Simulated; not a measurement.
A starting guess for NbP:

```
CELL_PARAMETERS angstrom
      2.97866     0.00000     0.00000
      0.00000     2.97866     0.00000
      0.00000     0.00000     2.97866
ATOMIC_POSITIONS crystal
  Nb 0.00000 0.00000 0.00000
  P  0.50000 0.50000 0.50000
```

### Question
What pressure does plane-wave PAW PBE find here?

### Answer
33.0 GPa.

### Question
Cell and atoms are relaxed under the start's symmetry. What changes?

### Answer
The volume grows by 13.8 % and the energy changes by -168 meV/atom; space group Pm-3m. Structure at the end of this first relaxation, on a coarse k-mesh:
```
CELL_PARAMETERS angstrom
      3.11014     0.00000     0.00000
      0.00000     3.11014     0.00000
      0.00000     0.00000     3.11014
ATOMIC_POSITIONS crystal
  Nb 0.00000 0.00000 0.00000
  P  0.50000 0.50000 0.50000
```

A made-up cell: these elements were put on the sites of a structure type; neither database checked (COD, Materials Project) lists it. COD files the formula under space group No. 141, so this cell is another polymorph or a model. Its standing as an ambient phase is unchecked. The PBE relaxation kept the symmetry of its start; whether a distortion lowers the energy is not shown. The run is not spin-polarised.

Potentials: the later of the program's two PAW sets.
